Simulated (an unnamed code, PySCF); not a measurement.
# Cl2Te (SMILES Cl[Te]Cl): values from several kinds of calculation

**Molecular properties.** Dipole moment: 1.84 D (PBE/def2-TZVPD, PySCF) [1]. Dipole moment: 1.82 D (PBE/def2-TZVPD, PySCF) [2]. Dipole moment: 1.86 D (r2SCAN/def2-TZVPD, PySCF) [2]. Dipole moment: 2.14 D (ωB97X/def2-TZVPD, PySCF) [1]. Highest occupied level: -5.60 eV (PBE/def2-TZVPD, PySCF) [2]. Highest occupied level: -5.60 eV (PBE/def2-TZVPD, PySCF) [1]. Highest occupied level: -5.84 eV (r2SCAN/def2-TZVPD, PySCF) [2]. Highest occupied level: -8.96 eV (ωB97X/def2-TZVPD, PySCF) [1]. Mean static polarisability: 72.3 bohr³ (PBE/def2-TZVPD, PySCF) [1]. Mean static polarisability: 72.4 bohr³ (PBE/def2-TZVPD, PySCF) [2]. Mean static polarisability: 70.2 bohr³ (r2SCAN/def2-TZVPD, PySCF) [2]. Mean static polarisability: 69.4 bohr³ (ωB97X/def2-TZVPD, PySCF) [1]. Orbital gap: 1.91 eV (PBE/def2-TZVPD, PySCF) [1]. Orbital gap: 1.89 eV (PBE/def2-TZVPD, PySCF) [2]. Orbital gap: 2.25 eV (r2SCAN/def2-TZVPD, PySCF) [2]. Orbital gap: 8.12 eV (ωB97X/def2-TZVPD, PySCF) [1]. Atomisation energy: 130.4 kcal/mol (CCSD(T)/CBS(def2-TZVPP,def2-QZVPP) + [CCSDT(Q) - CCSD(T)]/def2-TZVPP, the unnamed code) [3]. Atomisation energy De: 130.0 kcal/mol (CCSD(T)/CBS(def2-TZVPP,def2-QZVPP), the unnamed code) [4]. Vertical ionisation energy (to the doublet): 8.98 eV (RI-MP2/CBS(def2-TZVPPD,def2-QZVPPD)+[CCSD(T)-MP2]/def2-TZVPPD, the unnamed code) [4].

[1] gas phase, geometry B3LYP-D3(BJ)/def2-TZVP. [2] gas phase, geometry PBE-D3(BJ)/def2-TZVP. [3] electronic, to ground-state atoms. No spin-orbit coupling. [4] geometry B3LYP-D3(BJ)/def2-TZVP (unnamed code). Frozen core, no spin-orbit coupling.

Levels differ between rows, so values are not all on one footing.
